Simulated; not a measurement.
A distorted cell of SiO$_{2}$ (space group Fd-3m):

```xyz
6
Lattice="0.0000 3.7149 3.7149 3.7149 0.0000 3.7149 3.7149 3.7149 0.0000" Properties=species:S:1:pos:R:3 pbc="T T T"
Si     5.5724     5.5724     5.5724
Si     3.7149     3.7149     3.7149
O      3.0528     2.3862     4.6436
O      2.7862     4.6436     2.7862
O      4.6436     4.6436     4.6436
O      4.6436     2.7862     2.7862
```

All values below come from PBEsol (plane waves to 420 eV, PAW, scalar-relativistic). k mesh 6×6×6 (Γ-centred), Fermi-Dirac smearing 0.05 eV. The energy includes the smearing's −TS. Stress and pressure are positive under compression. SiO2 was relaxed with its symmetry unable to fall. This is a high-temperature form of SiO2.

Predict the force on every atom, in eV/Å.


| atom | Fx | Fy | Fz |
|---|---|---|---|
| Si1 | 0.106 | -0.464 | 0.153 |
| Si2 | -0.505 | -1.801 | 0.957 |
| O3 | 0.366 | 3.705 | -1.736 |
| O4 | -0.028 | -1.349 | 1.725 |
| O5 | -0.767 | -0.237 | -0.058 |
| O6 | 0.829 | 0.146 | -1.041 |

Give the stress tensor in GPa and the pressure.


```
   -0.6     -0.6      0.5
   -0.6     -4.0      1.3
    0.5      1.3      0.2
```
The pressure, a third of the trace, is -1.5 GPa.

In it atom 3 sits (0.267, -0.400, 0.000) Å away from its relaxed site. What is its energy relative to the relaxed cell?

667 meV/cell.

(For displaced atoms, the force is minus the slope of the energy, and its curvature is a force constant, which sets phonon frequencies.)
